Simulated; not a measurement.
The relaxed structure here is a generated cell of BP: the first start was made by placing the elements on the sites of a structure type, and the end was not matched to a known phase here, so it may be hypothetical. Known forms of BP include space group No. 216.

A relaxed structure of BP. Level of theory: r2SCAN (plane waves to 500 eV, PAW, scalar-relativistic).

```
CELL_PARAMETERS angstrom
      2.94976     0.00000     0.00000
      0.00000     2.94976     0.00000
      0.00000     0.00000     2.39696
ATOMIC_POSITIONS crystal
  B  0.00000 0.00000 0.50000
  P  0.50000 0.50000 0.50000
```

Find the space group and the Wyckoff positions (tolerance 0.01 Å).

Space group P4/mmm (No. 123); a = 2.9498 Å, b = 2.9498 Å, c = 2.3970 Å, α = 90.00°, β = 90.00°, γ = 90.00°

```
atom  site  symmetry       x       y       z
----  ----  --------  ------  ------  ------
B       1b     4/mmm  0.0000  0.0000  0.5000
P       1d     4/mmm  0.5000  0.5000  0.5000
```

Give the shortest distances between elements (the closest pairs, up to four, under 3.6 Å).

B–P 2.09 Å; B–B 2.40 Å; P–P 2.40 Å.

The volume per atom comes out as 10.43 Å³ and the density comes out as 3.33 g/cm³. The band gap is no gap (metallic) and the density of states at the Fermi level is about 0.25 states/eV/atom (0.05 eV Fermi–Dirac broadening, 16×16×19 k-mesh).

No spin polarisation in the result.

The run could not lose the symmetry of its start: the end is stationary, and may be a saddle point rather than a minimum.

It was reached from a disturbed copy of a Pm-3m (No. 221) cell (CsCl type), against which it lies -0.83 eV/atom.
